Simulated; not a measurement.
HgO:
Space group P3₁21 (No. 152); a = b = 3.8098 Å, c = 9.0138 Å, α = β = 90.00°, γ = 120.00°

```
atom  site  symmetry       x       y       z
----  ----  --------  ------  ------  ------
Hg      3b       .2.  0.2075  0.2075  0.5000
O       3a       .2.  0.5856  0.5856  0.0000
```

Relaxed at zero pressure with PBE in a plane-wave PAW code.

Q: The volume is lowered by 3 % and shape and atoms relax at that volume. What pressure results, and how do the axes share the change?

A: 0.5 GPa; a -1.2 %, b -1.2 %, c -0.6 %; the energy rises by 1 meV/atom.

Q: The gap sampled on the k-mesh is 1.62 eV before. And after?

A: 1.58 eV.

Q: Give the new structure.

A: 
Space group P3₁21 (No. 152); a = 3.763 Å, b = 3.763 Å, c = 8.961 Å, α = 90.00°, β = 90.00°, γ = 120.00°

```json
[
 {"atom": "Hg", "site": "3b", "symmetry": ".2.", "x": "0.2145", "y": "0.2145", "z": "0.5000"},
 {"atom": "O", "site": "3a", "symmetry": ".2.", "x": "0.5757", "y": "0.5757", "z": "0.0000"}
]
```

The phase is kept; no other phase was compared at this pressure.

Space group P3_121. The first step of the workflow began from a Materials Project structure, measured or hypothetical; the Crystallography Open Database copy checked does not list it. COD files the formula under space group No. 44, 62, so this cell is another polymorph or a model. Whether it is the stable phase at ambient conditions was not checked. The PBE relaxation kept the symmetry of its start; whether a distortion lowers the energy is not shown. A crystal of weakly bound chains computed without a dispersion correction: the cell and the soft elastic constants depend strongly on that. Spin–orbit coupling is left out wherever it is not named.

Potentials: the later of the program's two PAW sets.
